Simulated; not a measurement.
Problem. In$_{2}$Pt (fluorite or antifluorite type, Fm-3m) is relaxed with LDA (plane waves, PAW). What lattice parameters of the conventional cell result?

Solution. a = 6.315 Å.

The workflow started from a Materials Project entry (that database holds measured and hypothetical structures alike); the Crystallography Open Database files this formula in space group No. 225, but the cells were not matched. Its standing as an ambient phase is unchecked. The cell was relaxed with LDA under the symmetry of its start; of distortions, only those at the zone centre were tested. The run is not spin-polarised. Spin–orbit coupling is left out wherever it is not named.

Potentials: the later of the program's two PAW sets.
